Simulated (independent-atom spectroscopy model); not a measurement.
# X-ray reflectivity of Si₃N₄ / IrO₂ / AlAs / Al₂O₃

Model calculation of the specular X-ray reflectivity by Parratt recursion with Névot-Croce roughness and Henke factors; no beam divergence or background; θ is the grazing angle of incidence, not 2θ. Photon energy 8047.8 eV; layers from the top.

```tsv
layer	density (g/cm³)	thickness (nm)	roughness of its top (nm)
Si₃N₄	2.83	4.4	0.65
IrO₂	10.43	3.55	0.55
AlAs	3.7	4.34	0.73
Al₂O₃	3.95	substrate	0.76
```

```csv
θ (°),log₁₀ R
0.1,-0.01
0.15,-0.02
0.2,-0.02
0.25,-0.04
0.3,-0.27
0.35,-0.50
0.4,-0.71
0.45,-0.93
0.5,-1.18
0.55,-1.43
0.6,-1.65
0.65,-1.82
0.7,-1.94
0.75,-2.03
0.8,-2.14
0.85,-2.26
0.9,-2.41
0.95,-2.58
1,-2.78
1.05,-3.00
1.1,-3.27
1.15,-3.57
1.2,-3.93
1.25,-4.32
1.3,-4.58
1.35,-4.62
1.4,-4.59
1.45,-4.60
1.5,-4.66
1.55,-4.71
1.6,-4.73
1.65,-4.69
1.7,-4.64
1.75,-4.61
1.8,-4.61
1.85,-4.64
1.9,-4.70
1.95,-4.78
2,-4.89
2.05,-5.02
```

The reflectivity stays below one half from 0.35° on. Away from its ends the grid shows 2 minima deeper than 0.02 in log₁₀ R, and log₁₀ R is -5.0 at 2.05°.
